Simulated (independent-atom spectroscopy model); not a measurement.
X-ray reflectivity of Pt / PbS / InP

Simulated: specular X-ray reflectivity by Parratt recursion with Névot-Croce roughness and Henke factors; no beam divergence or background; θ is the grazing angle of incidence, not 2θ. Photon energy 8047.8 eV; layers from the top.

```tsv
layer	density (g/cm³)	thickness (nm)	roughness of its top (nm)
Pt	20.93	52.1	0.33
PbS	6.83	3.02	0.25
InP	4.81	substrate	0.39
```

```
θ (°)  log₁₀ R
 0.07    -0.01
 0.09    -0.01
 0.11    -0.02
 0.13    -0.02
 0.15    -0.02
 0.17    -0.03
 0.19    -0.03
 0.21    -0.03
 0.23    -0.04
 0.25    -0.04
 0.27    -0.05
 0.29    -0.05
 0.31    -0.05
 0.33    -0.06
 0.35    -0.07
 0.37    -0.07
 0.39    -0.08
 0.41    -0.09
 0.43    -0.10
 0.45    -0.11
 0.47    -0.12
 0.49    -0.14
 0.51    -0.16
 0.53    -0.19
 0.55    -0.24
 0.57    -0.33
 0.59    -0.47
 0.61    -0.63
 0.63    -0.77
 0.65    -0.88
 0.67    -1.01
 0.69    -1.07
 0.71    -1.21
 0.73    -1.26
 0.75    -1.32
 0.77    -1.47
 0.79    -1.44
 0.81    -1.53
 0.83    -1.69
 0.85    -1.62
```

The reflectivity stays below one half from 0.57° on. Away from its ends the grid shows 2 minima deeper than 0.02 in log₁₀ R, and log₁₀ R is -1.6 at 0.85°.
